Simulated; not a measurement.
With the unnamed program at the PBE level (PAW), Li$_{3}$BrO in the anti-perovskite structure (Pm-3m) relaxes to a = 3.987 Å. Br has 12 nearest neighbours from 2.82 Å (cuboctahedral); O has 6 nearest neighbours from 1.99 Å (octahedral). Against the elements it lies at -1.69 eV/atom, with no fitted shifts.

It is gapped at this level: 4.40 eV (smallest direct gap 4.40 eV). The valence maximum lies at M and the conduction minimum at Γ. The electron mass is 0.43 mₑ (isotropic).

The bulk modulus is 49.1 GPa.

The first step of the workflow began from a Materials Project structure, measured or hypothetical; the Crystallography Open Database files this formula in space group No. 221, but the cells were not matched. Its standing as an ambient phase is unchecked. Symmetry was held in the PBE relaxation; its stability against distortions is not shown here. The references are the lowest solids computed at this level, not always the standard phases (solids in place of the gases). Spin–orbit coupling is left out wherever it is not named.

Potentials: the later of the program's two PAW sets.
